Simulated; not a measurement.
CaTiO$_{3}$: computed property card

CaTiO$_{3}$:
```xyz
10
Lattice="2.7292 1.5757 4.5347 -2.7292 1.5757 4.5347 0.0000 -3.1514 4.5347" Properties=species:S:1:pos:R:3 pbc="T T T"
Ca     0.0000     0.0000     3.7939
Ca     0.0000     0.0000    10.5959
Ti     0.0000     0.0000     0.2433
Ti     0.0000     0.0000     7.0454
O      1.5511     0.4385     5.6843
O     -1.1553     1.1241     5.6843
O     -0.3958    -1.5625     5.6843
O      0.3958     1.5889     7.9517
O     -1.5739    -0.4516     7.9517
O      1.1781    -1.1372     7.9517
```

Space group R3c (No. 161); conventional cell a = 5.458 Å, b = 5.458 Å, c = 13.604 Å, α = 90.00°, β = 90.00°, γ = 120.00°.

Method: DFT-PBE with PAW potentials. Structure relaxed to zero pressure with the same functional. Other levels are named where they apply.

**Cell and energy**

Volume per atom: 11.70 Å³
Density: 3.86 g/cm³
Formation energy from the elements (no fitted shifts): -3120 meV/atom

**Electronic structure**

Band gap: 3.00 eV (indirect)
Valence-band maximum: at F
Conduction-band minimum: off the standard path, at k = (-0.073, -0.073, 0.031) in fractions of the reciprocal vectors
Smallest direct gap on the standard path: 3.10 eV
Electron effective mass: 1.3, 2.0, 2.9 mₑ (principal values)
Hole effective mass: 2.2, 3.8, 5.2 mₑ (principal values)

**Magnetism**

* **Magnetic order**: non-magnetic (starting moments vanished)

**Mechanics**

- Bulk modulus (Birch–Murnaghan fit): 115 GPa
- Pressure derivative B′: 7.6

The start of the workflow was typed in or built on a structure type; neither database checked (COD, Materials Project) lists it. COD files the formula under space group No. 11, 62, 65, 140, 221. Its standing as an ambient phase is unchecked. The cell was relaxed with PBE under the symmetry of its start; whether a distortion lowers the energy is not shown. The workflow began spin-polarised and lost its moments. The references are the lowest solids computed at this level, not always the standard phases (solids in place of the gases).

Potentials: the earlier of the program's two PAW sets.
